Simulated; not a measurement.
A starting guess for Ti₂GeB₂:

```
CELL_PARAMETERS angstrom
      2.93810     0.00000     0.00000
     -1.46905     2.54447     0.00000
      0.00000     0.00000     7.57200
ATOMIC_POSITIONS crystal
  Ti 0.33333 0.66667 0.69940
  Ti 0.33333 0.66667 0.30060
  Ge 0.00000 0.00000 0.00000
  B  0.00000 0.00000 0.50000
  B  0.66667 0.33333 0.50000
```

Question: What pressure and largest force component does plane-wave PAW r²SCAN find here?

Answer: 10.1 GPa and 1.88 eV/Å.

Question: Cell and atoms are relaxed under the start's symmetry. What changes?

Answer: The volume grows by 2.6 % and the energy changes by -71 meV/atom; space group P-6m2. Structure at the end of this first relaxation, on a coarse k-mesh:
```
CELL_PARAMETERS angstrom
      3.02908     0.00000     0.00000
     -1.51454     2.62326     0.00000
      0.00000     0.00000     7.31104
ATOMIC_POSITIONS crystal
  Ti 0.33333 0.66667 0.71342
  Ti 0.33333 0.66667 0.28658
  Ge 0.00000 0.00000 0.00000
  B  0.00000 0.00000 0.50000
  B  0.66667 0.33333 0.50000
```

The start of the workflow was typed in or built on a structure type; neither database checked (COD, Materials Project) lists it. Its standing as an ambient phase is unchecked. The cell was relaxed with r²SCAN under the symmetry of its start; its stability against distortions is not shown here. The run is not spin-polarised.

Potentials: the earlier of the program's two PAW sets. The files were generated under PBE; for other functionals the program regenerates the frozen cores, and for LDA and PBEsol the local potential too.
